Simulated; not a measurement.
The relaxed structure here is a generated cell of Sn2Pt: the first start was made by placing the elements on the sites of a structure type, and the end was not matched to a known phase here, so it may be hypothetical.

One stationary structure of Sn₂Pt. Space group P-62m (No. 189), AFLOW prototype A2B_hP9_189_fg_bc (C22, as in Fe2P). The numbers are results of PBEsol (plane waves to 420 eV, PAW, scalar-relativistic), not measurements.

```cif
data_Pt3Sn6
_chemical_formula_sum 'Sn6 Pt3'
_space_group_name_H-M_alt 'P 1'
_space_group_IT_number 1
_cell_length_a 7.34156
_cell_length_b 7.34156
_cell_length_c 4.02953
_cell_angle_alpha 90.000
_cell_angle_beta 90.000
_cell_angle_gamma 120.000
loop_
_space_group_symop_operation_xyz
  'x, y, z'
loop_
_atom_site_label
_atom_site_type_symbol
_atom_site_fract_x
_atom_site_fract_y
_atom_site_fract_z
_atom_site_occupancy
Sn1 Sn 0.26451 0.00000 0.00000 1
Sn2 Sn 0.00000 0.26451 0.00000 1
Sn3 Sn 0.73549 0.73549 0.00000 1
Sn4 Sn 0.60210 0.00000 0.50000 1
Sn5 Sn 0.00000 0.60210 0.50000 1
Sn6 Sn 0.39790 0.39790 0.50000 1
Pt1 Pt 0.00000 0.00000 0.50000 1
Pt2 Pt 0.33333 0.66667 0.00000 1
Pt3 Pt 0.66667 0.33333 0.00000 1
```

* **Volume per atom**: 20.90 Å³
* **Band gap**: no gap (metallic)
* **Density of states at the Fermi level**: about 0.36 states/eV/atom (0.05 eV Fermi–Dirac broadening, 8×8×12 k-mesh)
* **Shortest distances**: Pt–Sn 2.74 Å; Sn–Sn 3.19 Å
* **k-mesh**: 8×8×12

Band energies at high-symmetry points (eV from the Fermi level; labels of this space group; no spin-orbit coupling), from −5 eV up to 5.0 eV:

```json
[
 {"point": "Γ", "energies": "-4.40 -4.40 -4.33 -4.08 -4.08 -4.02 -3.47 -3.47 -3.35 -3.09 -3.09 -2.90 -2.90 -2.87 -2.87 -1.92 -0.92 0.97 0.97 1.52 1.52 2.63 2.70 2.70 3.23 3.23 3.45 3.45 3.52 3.73 3.73 3.79"},
 {"point": "M", "energies": "-4.48 -4.23 -4.20 -4.19 -3.98 -3.80 -3.58 -3.40 -3.33 -3.32 -3.05 -2.88 -2.84 -2.54 -2.45 -1.91 -1.56 -0.24 -0.05 0.35 0.95 1.05 2.04 2.46 2.59 3.04 3.17 3.79 4.59 4.79 4.97"},
 {"point": "K", "energies": "-4.22 -4.22 -4.20 -4.20 -3.85 -3.85 -3.71 -3.64 -3.13 -3.13 -3.09 -2.90 -2.90 -2.85 -1.90 -1.90 -1.13 -0.16 0.03 0.03 0.20 0.80 0.80 2.51 2.88 2.88 3.99 4.47 4.47 4.72 4.72"},
 {"point": "A", "energies": "-4.93 -4.93 -4.80 -3.87 -3.80 -3.69 -3.69 -3.62 -3.62 -3.47 -3.47 -3.22 -2.92 -2.56 -2.56 -2.28 -2.02 -1.15 -1.15 -0.99 -0.99 2.18 2.30 3.53 3.53 3.88 3.88"},
 {"point": "L", "energies": "-4.70 -4.69 -4.63 -4.17 -3.93 -3.66 -3.45 -3.39 -3.34 -3.25 -3.04 -3.02 -2.74 -2.26 -2.21 -1.35 -1.20 -1.02 -0.46 0.09 0.78 0.85 0.98 1.44 2.02 2.32 2.54 4.16 4.87 4.99"},
 {"point": "H", "energies": "-4.89 -4.76 -4.71 -4.71 -3.72 -3.63 -3.63 -3.41 -3.22 -3.22 -3.20 -2.34 -2.29 -2.29 -1.62 -1.62 -1.61 -1.61 -1.39 1.26 1.54 1.54 1.57 1.57 2.23 2.68 2.68 2.69 3.00 3.00 3.05"}
]
```

No spin polarisation in the result.

The run could not lose the symmetry of its start, so the end can be a saddle point.
